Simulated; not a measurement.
FeBiO₃ in space group R3m (No. 160; Fe on 3a, Bi on 3a, O on 9b) at seven volumes, PBEsol in a plane-wave PAW code, shape and atoms relaxed at each. One row is withheld.

```tsv
V (Å³/atom)	P (GPa)	gap on the k-mesh (eV)
11.430	10.91	0.14
11.807	?	?
12.184	3.06	0.44
12.560	0.00	0.55
12.937	-2.53	0.65
13.314	-4.56	0.73
13.691	-6.22	0.80
```

Task: Fit the shown pressures and predict the withheld one.

Result: Third-order Birch–Murnaghan: P = (3/2)B₀(x^(7/2) − x^(5/2))[1 + (3/4)(B′ − 4)(x − 1)] with x = (V₀/V)^(2/3). Least squares on the six rows gives V₀ = 12.562 Å³/atom, B₀ = 90.70 GPa, B′ = 5.16. At V = 11.807, x = 1.0422 and P = 6.60 GPa. The run itself gave 6.68 GPa.

Task: Do the same for the gap.

Result: A parabola in y = ln(V/V₀) gives E_g = 0.55 + (3.6)y + (-8)y² eV; at y = -0.0620 that is 0.30 eV. The run gave 0.31 eV.

The first step of the workflow began from a Materials Project structure, measured or hypothetical; the Crystallography Open Database copy checked does not list it. It is not the phase usual at ambient conditions (space group No. 161). Symmetry was held in the PBEsol relaxation, as lowered by the spin order. At this level the phase is dynamically unstable (imaginary phonons). Magnetic state: antiferromagnetic, chosen from 5 collinear starts compared on coarse meshes (ties went to the first, and starts can fall back to one state), not a proven ground state. No Hubbard U is applied. Scalar-relativistic: spin–orbit coupling is off unless named, which matters more the heavier the elements.

Potentials: the earlier of the program's two PAW sets. The files were generated under PBE; for other functionals the program regenerates the frozen cores, and for LDA and PBEsol the local potential too.
